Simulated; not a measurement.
# Computed properties of BW

BW:
```cif
data_BW
_chemical_formula_sum 'B1 W1'
_space_group_name_H-M_alt 'P 1'
_space_group_IT_number 1
_cell_length_a 3.13677
_cell_length_b 3.13677
_cell_length_c 3.13677
_cell_angle_alpha 60.000
_cell_angle_beta 60.000
_cell_angle_gamma 60.000
loop_
_space_group_symop_operation_xyz
  'x, y, z'
loop_
_atom_site_label
_atom_site_type_symbol
_atom_site_fract_x
_atom_site_fract_y
_atom_site_fract_z
_atom_site_occupancy
B1 B 0.00000 0.00000 0.00000 1
W1 W 0.50000 0.50000 0.50000 1
```

Space group Fm-3m (No. 225), rock salt; conventional cell a = 4.436 Å, b = 4.436 Å, c = 4.436 Å, α = 90.00°, β = 90.00°, γ = 90.00°.

Method: plane-wave PAW PBEsol. Structure relaxed to zero pressure with the same functional. Other levels are named where they apply.

### Cell and energy

```
Property                                                       Value
-----------------------------------------------------  -------------
Volume per atom                                             10.91 Å³
Density                                                  14.81 g/cm³
Formation energy from the elements (no fitted shifts)  -0.17 eV/atom
```

### Electronic structure

```
Item                                                                        Result
------------------------------------  --------------------------------------------
Electronic character                                             metallic (no gap)
Density of states at the Fermi level  0.51 states/eV per atom (mean over ±0.08 eV)
Gap with spin–orbit coupling                                       none (metallic)
```

### Mechanics

```
Quantity                                                                       Value
--------------------------------------------  --------------------------------------
Bulk modulus (Birch–Murnaghan fit)                                           321 GPa
Pressure derivative B′                                                           4.1
Elastic constants (relaxed ions, GPa)                C11 = 710, C12 = 127, C44 = 134
Mechanical stability                          stable (all eigenvalues of C positive)
Hill bulk and shear moduli                                           321 and 184 GPa
Young's modulus                                                              464 GPa
Poisson's ratio                                                                 0.26
Debye temperature from the elastic constants                                   526 K
```

### Phonons

```
Quantity                                        Value
-----------------------------  ----------------------
Highest zone-centre frequency                596 cm⁻¹
Zone-centre stability          no imaginary mode at Γ
```

The start of the workflow was typed in or built on a structure type; neither database checked (COD, Materials Project) lists it. COD files the formula under space group No. 141, so this cell is another polymorph or a model. Whether it is the stable phase at ambient conditions was not checked. The cell was relaxed with PBEsol under the symmetry of its start. No spin polarisation was allowed. The volume moved by -19 % from the start of the relaxation. As this level gives no gap, shear constants depend on the k-mesh and smearing (Fermi–Dirac, 0.1 eV here). As this level gives no gap, phonon frequencies hold no LO–TO term and depend on the k-mesh and smearing (Fermi–Dirac, 0.1 eV here). The references are the lowest solids computed at this level, not always the standard phases. Scalar-relativistic: spin–orbit coupling is off unless named, which matters more the heavier the elements.

Potentials: the earlier of the program's two PAW sets. The files were generated under PBE; for other functionals the program regenerates the frozen cores, and for LDA and PBEsol the local potential too.
